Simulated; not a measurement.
YN (rock salt)

```
YN
1.0
    0.00000     4.90583     4.90583
    2.45292     0.00000     2.45292
    2.45292     2.45292     0.00000
N Y
2 2
Direct
  0.00000   0.00000   0.00000
  0.50000   0.00000   0.00000
  0.25000   0.50000   0.50000
  0.75000   0.50000   0.50000
```

A phonon eigenvector at L = (0.5, 0.0, 0.0) is frozen into this cell: atom i moves by Q times the vector below, so Q is the largest atomic displacement, in Å. The cell is held. (q is in reciprocal vectors of the primitive cell; the cell shown is doubled to hold the pattern.)

```tsv
atom	x	y	z
Y3	0.577	-0.577	-0.577
Y4	-0.577	0.577	0.577
```

Atoms not listed stay in place.

All values below come from PBE (plane waves to 420 eV, PAW, scalar-relativistic). k mesh 6×12×12 (Γ-centred), Fermi-Dirac smearing 0.05 eV. The energy includes the smearing's −TS. YN is run without spin polarisation. YN was relaxed with its symmetry unable to fall. ΔE is measured from the undisplaced structure.

### Question
What ΔE (meV/cell) does the calculation give at Q (Å) = -0.120, -0.030, 0.060, 0.120, 0.150?

### Answer
```json
[
 {"Q (Å)": "-0.120", "ΔE (meV/cell)": "421"},
 {"Q (Å)": "-0.030", "ΔE (meV/cell)": "27"},
 {"Q (Å)": "0.060", "ΔE (meV/cell)": "106"},
 {"Q (Å)": "0.120", "ΔE (meV/cell)": "421"},
 {"Q (Å)": "0.150", "ΔE (meV/cell)": "654"}
]
```

(For displaced atoms, the force is minus the slope of the energy, and its curvature is a force constant, which sets phonon frequencies.)
